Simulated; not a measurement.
A starting guess for Mg3Sb2:

```yaml
crystal:
  lattice:
    - [4.59602, 0.00000, 0.00000]
    - [-2.29801, 3.98027, 0.00000]
    - [0.00000, 0.00000, 7.16130]
  atoms:
    - { symbol: Sb, position: [0.33333, 0.66667, 0.24670] }
    - { symbol: Sb, position: [0.66667, 0.33333, 0.75330] }
    - { symbol: Mg, position: [0.00000, 0.00000, 0.00000] }
    - { symbol: Mg, position: [0.33333, 0.66667, 0.64700] }
    - { symbol: Mg, position: [0.66667, 0.33333, 0.35300] }
```

Question: What pressure and largest force component does plane-wave PAW r²SCAN find here?

Answer: 0.9 GPa and 0.79 eV/Å.

Question: Cell and atoms are relaxed under the start's symmetry. What changes?

Answer: The volume grows by 0.0 % and the energy changes by -25 meV/atom; space group P-3m1. Structure at the end of this first relaxation, on a coarse k-mesh:
```yaml
crystal:
  lattice:
    - [4.57172, 0.00000, 0.00000]
    - [-2.28586, 3.95923, 0.00000]
    - [0.00000, 0.00000, 7.23977]
  atoms:
    - { symbol: Sb, position: [0.33333, 0.66667, 0.22926] }
    - { symbol: Sb, position: [0.66667, 0.33333, 0.77074] }
    - { symbol: Mg, position: [0.00000, 0.00000, 0.00000] }
    - { symbol: Mg, position: [0.33333, 0.66667, 0.63448] }
    - { symbol: Mg, position: [0.66667, 0.33333, 0.36552] }
```

The cell was relaxed with r²SCAN under the symmetry of its start. Spin–orbit coupling is left out wherever it is not named.

Potentials: the later of the program's two PAW sets.
